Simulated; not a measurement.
## Property card for YGa$_{2}$Ni

YGa2Ni:
Space group Cmcm (No. 63); a = 4.0686 Å, b = 10.1599 Å, c = 6.6322 Å, α = 90.00°, β = 90.00°, γ = 90.00°

| atom | site | symmetry | x | y | z |
|---|---|---|---|---|---|
| Ga | 8f | m.. | 0.0000 | 0.3505 | 0.0551 |
| Ni | 4c | m2m | 0.0000 | 0.2117 | 0.7500 |
| Y | 4c | m2m | 0.0000 | 0.0688 | 0.2500 |
(The calculation used a cell of 8 atoms; values per cell refer to that cell.)

Space group Cmcm (No. 63); conventional cell a = 4.0686 Å, b = 10.1599 Å, c = 6.6322 Å, α = 90.00°, β = 90.00°, γ = 90.00°.

Method: DFT-r²SCAN with PAW potentials. Structure relaxed to zero pressure with the same functional. Other levels are named where they apply.

### Cell and energy

- Volume per atom = 17.13 Å³
- Density = 6.95 g/cm³
- Formation energy from the elements (no fitted shifts) = -68 kJ/mol of atoms

### Electronic structure

- Electronic character: metallic (no gap)
- Density of states at the Fermi level: 0.35 states/eV per atom (mean over ±0.08 eV)

### Magnetism

Magnetic order: non-magnetic (starting moments vanished)

### Mechanics

- Bulk modulus (Birch–Murnaghan fit) = 96.8 GPa
- Pressure derivative B′ = 4.4

### Charges

- Bader charges = Ga -0.38, Ni -0.88, Y +1.63 e

The workflow started from an entry of the Crystallography Open Database (COD). Its standing as an ambient phase is unchecked. Symmetry was held in the r²SCAN relaxation; whether a distortion lowers the energy is not shown. The workflow began spin-polarised and lost its moments. Axis ratios of metals converge slowly with the k-mesh, so a and c are less sure than the volume. The references are the lowest solids computed at this level, not always the standard phases. Spin–orbit coupling is left out wherever it is not named.

Potentials: the later of the program's two PAW sets.
